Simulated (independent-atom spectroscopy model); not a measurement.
k-ratios are calculated against notional pure-element standards by Monte Carlo with 8000 tracks; absorption is included, secondary fluorescence is not, and H to Be give no line.

Q: At 15 keV and take-off angle 52.5° a compound of density 6.882 g/cm³ gives the k-ratios Mn Kα 0.606, As Lα 0.275. It holds only these elements. What is its simplest formula?

A: The composition follows by iterating the matrix correction: Mn₂As, with mass fractions Mn 59.5 %, As 40.5 %. The matrix corrections, mass fraction over k-ratio, are Mn 0.98, As 1.47; the escaping fractions of the generated X-rays are Mn 0.98, As 0.54.

Run: 0.72 s of CPU time on 1 thread of Intel(R) Xeon(R) Processor @ 2.60GHz (shared host), peak memory 0.87 GiB. The time includes the standards where they had not yet been cached.
